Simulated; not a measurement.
Y3Si5:
```yaml
crystal:
  lattice:
    - [6.49870, 0.00000, 0.00000]
    - [-3.24935, 5.62804, 0.00000]
    - [0.00000, 0.00000, 4.15446]
  atoms:
    - { symbol: Y, position: [0.00000, 0.64556, 0.00000] }
    - { symbol: Y, position: [0.64556, 0.00000, 0.00000] }
    - { symbol: Y, position: [0.35444, 0.35444, 0.00000] }
    - { symbol: Si, position: [0.66667, 0.33333, 0.50000] }
    - { symbol: Si, position: [0.33333, 0.66667, 0.50000] }
    - { symbol: Si, position: [0.00000, 0.26261, 0.50000] }
    - { symbol: Si, position: [0.26261, 0.00000, 0.50000] }
    - { symbol: Si, position: [0.73739, 0.73739, 0.50000] }
```

Relaxed with PBEsol. Special points in fractions of this cell's reciprocal vectors: Γ (0.000, 0.000, 0.000); M (0.500, 0.000, 0.000); K (0.333, 0.333, 0.000); A (0.000, 0.000, 0.500); L (0.500, 0.000, 0.500); H (0.333, 0.333, 0.500).

Question: List the band energies nearest the Fermi level at these points for DFT-PBEsol with spin–orbit coupling with PAW potentials.

Answer: In eV from the Fermi level; about four levels below and three above (degenerate sets whole), none deeper than 8.9 eV; points with the same levels are listed once.

| k | below | above |
|---|---|---|
| Γ | -0.99 -0.99 -0.99 -0.99 -0.40 -0.40 | 0.97 0.97 1.19 1.19 |
| M | -1.90 -1.90 -0.58 -0.58 | 0.01 0.01 0.84 0.84 |
| K | -1.07 -1.07 -1.03 -1.03 | 1.46 1.46 1.46 1.46 |
| A | -2.17 -2.17 -1.43 -1.43 | 0.23 0.23 0.25 0.25 |
| L | -1.96 -1.96 -1.48 -1.48 | 0.26 0.26 0.54 0.54 |
| H | -1.73 -1.73 -1.73 -1.73 | 0.12 0.12 0.39 0.39 |

Space group P-62m. The start of the workflow was typed in or built on a structure type; neither database checked (COD, Materials Project) lists it. Whether it is the stable phase at ambient conditions was not checked. The cell was relaxed with PBEsol under the symmetry of its start; of distortions, only those at the zone centre were tested. No spin polarisation was allowed.

Potentials: the earlier of the program's two PAW sets. The files were generated under PBE; for other functionals the program regenerates the frozen cores, and for LDA and PBEsol the local potential too.
